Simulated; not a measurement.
HgS:
```yaml
crystal:
  lattice:
    - [4.20079, 0.00000, 0.00000]
    - [-2.10039, 3.63799, 0.00000]
    - [0.00000, 0.00000, 9.57356]
  atoms:
    - { symbol: Hg, position: [0.73281, 0.00000, 0.66667] }
    - { symbol: Hg, position: [0.00000, 0.73281, 0.33333] }
    - { symbol: Hg, position: [0.26719, 0.26719, 0.00000] }
    - { symbol: S, position: [0.48366, 0.00000, 0.16667] }
    - { symbol: S, position: [0.00000, 0.48366, 0.83333] }
    - { symbol: S, position: [0.51634, 0.51634, 0.50000] }
```

This is the r²SCAN+D4-relaxed structure. Tensor components refer to the Cartesian frame of this cell.

Task: All from DFT-r²SCAN+D4 with PAW potentials, unless another level is named. Give the smallest direct gap on the standard path.

Result: 1.82 eV.

Task: Next, the electron effective mass?

Result: 0.37, 0.88, 0.88 mₑ (principal values).

Task: Next, the HSE06 gap on the r²SCAN+D4 cell?

Result: 2.35 eV.

Task: Give the hole effective mass.

Result: 0.77, 1.2, 3.1 mₑ (principal values).

Task: Give the valence-band maximum.

Result: off the standard path, at k = (-0.083, 0.000, 0.370).

Task: Give the weight of the conduction-edge state by species (Voronoi cells).

Result: S 59 %, Hg 41 %.

Space group P3_221. Symmetry was held in the r²SCAN+D4 relaxation; of distortions, only those at the zone centre were tested. Spin–orbit coupling is left out wherever it is not named.

Potentials: the later of the program's two PAW sets.
